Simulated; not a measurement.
CdSe:
Space group Fm-3m (No. 225); a = b = c = 5.628 Å, α = β = γ = 90.00°

```csv
atom,site,symmetry,x,y,z
Se,4a,m-3m,0.0000,0.0000,0.0000
Cd,4b,m-3m,0.5000,0.5000,0.5000
```
(The calculation used a cell of 2 atoms; values per cell refer to that cell.)

Relaxed with PBEsol.

**Question.** Which orbitals make up the states near the Fermi level in PBEsol (plane waves, PAW)?

**Answer.** Within 0.5 eV of the Fermi level: Se 4p 84 %, Cd 5s 8 %. Projections are on Löwdin-orthogonalised atomic valence shells; empty p or d shells of many metals are not among them.

**Question.** Tabulate the density of states.

**Answer.** States/eV per cell of 2 atoms, in 0.25 eV bins, energy from the Fermi level.

```tsv
E (eV)	total	Se 4p	Cd 4d	Cd 5s
-7.85	15.82	0.12	15.63	0.01
-7.60	2.17	0.06	1.98	0.01
-7.35	1.07	0.02	0.93	0.00
-7.10	0.02	0.00	0.02	0.00
-6.85	0.00	0.00	0.00	0.00
-6.60	0.00	0.00	0.00	0.00
-6.35	0.00	0.00	0.00	0.00
-6.10	0.00	0.00	0.00	0.00
-5.85	0.00	0.00	0.00	0.00
-5.60	0.00	0.00	0.00	0.00
-5.35	0.03	0.01	0.00	0.01
-5.10	0.51	0.29	0.05	0.17
-4.85	0.83	0.48	0.06	0.26
-4.60	1.15	0.69	0.07	0.35
-4.35	2.17	1.44	0.11	0.51
-4.10	1.50	1.03	0.07	0.31
-3.85	0.63	0.39	0.03	0.14
-3.60	0.54	0.36	0.02	0.11
-3.35	0.72	0.54	0.02	0.11
-3.10	0.83	0.65	0.03	0.10
-2.85	0.91	0.73	0.03	0.09
-2.60	1.02	0.85	0.03	0.08
-2.35	1.29	1.11	0.03	0.07
-2.10	1.38	1.21	0.04	0.05
-1.85	1.38	1.22	0.04	0.04
-1.60	1.38	1.23	0.05	0.03
-1.35	1.39	1.25	0.05	0.03
-1.10	1.41	1.27	0.05	0.02
-0.85	1.43	1.30	0.05	0.01
-0.60	1.33	1.22	0.06	0.01
-0.35	1.25	1.13	0.06	0.03
-0.10	0.99	0.88	0.05	0.05
0.15	0.08	0.01	0.00	0.06
0.40	0.11	0.02	0.00	0.08
0.65	0.15	0.03	0.00	0.10
0.90	0.19	0.04	0.00	0.12
1.15	0.23	0.06	0.00	0.14
1.40	0.28	0.07	0.00	0.16
1.65	0.33	0.09	0.00	0.18
1.90	0.39	0.11	0.00	0.20
2.15	0.46	0.13	0.00	0.23
2.40	0.54	0.16	0.00	0.26
2.65	0.66	0.20	0.00	0.31
2.90	0.94	0.28	0.01	0.41
3.15	1.31	0.35	0.01	0.50
3.40	1.22	0.26	0.01	0.39
3.65	0.67	0.12	0.00	0.18
3.90	0.28	0.05	0.00	0.07
4.15	0.20	0.03	0.00	0.05
4.40	0.57	0.08	0.00	0.10
4.65	0.82	0.09	0.00	0.11
```

This is a known high-pressure phase of the composition, computed here at zero pressure and temperature. The PBEsol relaxation kept the symmetry of its start; of distortions, only those at the zone centre were tested. Spin–orbit coupling is left out wherever it is not named.

Potentials: the later of the program's two PAW sets.
